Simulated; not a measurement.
CdS:
```yaml
crystal:
  lattice:
    - [4.12437, 0.00000, 0.00000]
    - [-2.06219, 3.57181, 0.00000]
    - [0.00000, 0.00000, 6.70978]
  atoms:
    - { symbol: Cd, position: [0.66667, 0.33333, 0.50021] }
    - { symbol: Cd, position: [0.33333, 0.66667, 0.00021] }
    - { symbol: S, position: [0.66667, 0.33333, 0.87679] }
    - { symbol: S, position: [0.33333, 0.66667, 0.37679] }
```

Cartesian axes are those of the cell as given.

**Question.** Give the proper piezoelectric stress tensor with relaxed ions from the unnamed program at the PBEsol level (PAW).

**Answer.** In C/m², rows x, y, z, Voigt columns; mesh uncertainty up to 0.01.
```
 0.00   0.00   0.00   0.00  -0.17   0.00
 0.00   0.00   0.00  -0.17   0.00   0.00
-0.23  -0.23   0.40   0.00   0.00   0.00
```

The elastic tensor of the same run (GPa):

|  | 1 | 2 | 3 | 4 | 5 | 6 |
|---|---|---|---|---|---|---|
| 1 | 85.8 | 52.3 | 45.0 | 0.0 | 0.0 | 0.0 |
| 2 | 52.3 | 85.8 | 45.0 | 0.0 | 0.0 | 0.0 |
| 3 | 45.0 | 45.0 | 94.7 | 0.0 | 0.0 | 0.0 |
| 4 | 0.0 | 0.0 | 0.0 | 15.0 | 0.0 | 0.0 |
| 5 | 0.0 | 0.0 | 0.0 | 0.0 | 15.0 | 0.0 |
| 6 | 0.0 | 0.0 | 0.0 | 0.0 | 0.0 | 16.7 |

**Question.** Convert to strain constants d = e·S.

**Answer.** In pC/N:
```
  0.0    0.0    0.0    0.0  -11.4    0.0
  0.0    0.0    0.0  -11.4    0.0    0.0
 -4.4   -4.4    8.4    0.0    0.0    0.0
```

Space group P6_3mc (wurtzite). Symmetry was held in the PBEsol relaxation. Signs of piezoelectric constants follow the polarity of the cell as given.

Potentials: the earlier of the program's two PAW sets. The files were generated under PBE; for other functionals the program regenerates the frozen cores, and for LDA and PBEsol the local potential too.
